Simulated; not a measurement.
NdSb:
```xyz
2
Lattice="0.0000 3.2114 3.2114 3.2114 0.0000 3.2114 3.2114 3.2114 0.0000" Properties=species:S:1:pos:R:3 pbc="T T T"
Sb     3.2114     3.2114     3.2114
Nd     0.0000     0.0000     0.0000
```
Starting moments (μB, in the order of the atoms Sb Nd): -0.2 3.1.

Relaxed with r²SCAN.

Problem. Which orbitals make up the states near the Fermi level in DFT-r²SCAN with PAW potentials?

Solution. Within 0.5 eV of the Fermi level: Nd 4f 89 %, Nd 5d 7 %. Projections are on Löwdin-orthogonalised atomic valence shells; empty p or d shells of many metals are not among them.

Problem. Tabulate the density of states.

Solution. States/eV per cell of 2 atoms, in 0.25 eV bins, energy from the Fermi level.

```csv
E (eV),total,Nd 4f,Sb 5p,Nd 5d
-7.85,0.00,0.00,0.00,0.00
-7.60,0.00,0.00,0.00,0.00
-7.35,0.00,0.00,0.00,0.00
-7.10,0.00,0.00,0.00,0.00
-6.85,0.00,0.00,0.00,0.00
-6.60,0.00,0.00,0.00,0.00
-6.35,0.00,0.00,0.00,0.00
-6.10,0.00,0.00,0.00,0.00
-5.85,0.00,0.00,0.00,0.00
-5.60,0.00,0.00,0.00,0.00
-5.35,0.00,0.00,0.00,0.00
-5.10,0.00,0.00,0.00,0.00
-4.85,0.00,0.00,0.00,0.00
-4.60,0.00,0.00,0.00,0.00
-4.35,0.00,0.00,0.00,0.00
-4.10,0.00,0.00,0.00,0.00
-3.85,0.00,0.00,0.00,0.00
-3.60,0.04,0.00,0.02,0.01
-3.35,0.40,0.00,0.20,0.12
-3.10,0.84,0.02,0.45,0.24
-2.85,1.61,0.07,0.87,0.42
-2.60,1.93,0.14,1.08,0.43
-2.35,1.63,0.28,0.88,0.28
-2.10,12.55,10.83,1.15,0.36
-1.85,1.29,0.22,0.71,0.29
-1.60,5.13,0.25,2.92,1.81
-1.35,4.36,0.34,2.40,1.51
-1.10,2.69,0.28,1.52,0.82
-0.85,2.05,0.36,1.16,0.48
-0.60,1.16,0.29,0.66,0.19
-0.35,0.22,0.04,0.14,0.04
-0.10,0.11,0.03,0.06,0.02
0.15,8.70,8.23,0.03,0.39
0.40,2.77,2.27,0.15,0.32
0.65,0.69,0.33,0.11,0.23
0.90,0.71,0.27,0.11,0.31
1.15,4.47,3.90,0.12,0.42
1.40,2.32,1.47,0.10,0.71
1.65,9.34,8.59,0.09,0.60
```

Space group Fm-3m (rock salt). The workflow started from an entry of the Crystallography Open Database (COD). Its standing as an ambient phase is unchecked. Symmetry was held in the r²SCAN relaxation; whether a distortion lowers the energy is not shown. Magnetic state: ferromagnetic, the only order run, not a proven ground state. The cell computed holds one magnetic atom, so no antiferromagnetic order was within reach. The 4f shell is in the valence, and the state reached may lie above the lowest one. Other orbital occupations within this spin state were not tried. No Hubbard U is applied. Spin–orbit coupling is left out wherever it is not named.

Potentials: the later of the program's two PAW sets.
